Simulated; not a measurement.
A starting guess for GdN:

```
CELL_PARAMETERS angstrom
      0.00000     2.49950     2.49950
      2.49950     0.00000     2.49950
      2.49950     2.49950     0.00000
ATOMIC_POSITIONS crystal
  Gd 0.00000 0.00000 0.00000
  N  0.50000 0.50000 0.50000
```
Starting moments (μB, in the order of the atoms Gd N): 7.0 0.0.

Q: What pressure does PBE in a plane-wave PAW code find here?

A: -1.4 GPa.

Q: Cell and atoms are relaxed under the start's symmetry. What changes?

A: The volume shrinks by 0.9 % and the energy changes by -1 meV/atom; space group Fm-3m. Structure at the end of this first relaxation, on a coarse k-mesh:
```
CELL_PARAMETERS angstrom
      0.00000     2.49164     2.49164
      2.49164     0.00000     2.49164
      2.49164     2.49164     0.00000
ATOMIC_POSITIONS crystal
  Gd 0.00000 0.00000 0.00000
  N  0.50000 0.50000 0.50000
```

The cell was relaxed with PBE under the symmetry of its start. The runs shown start from the moments given; the last run of the workflow is ferromagnetic, chosen from 3 collinear starts compared on coarse meshes (ties went to the first, and starts can fall back to one state), not a proven ground state. Caveat: open 4f shells can settle in a state that is not the lowest. No Hubbard U is applied. Scalar-relativistic: spin–orbit coupling is off unless named, which matters more the heavier the elements.

Potentials: the later of the program's two PAW sets.
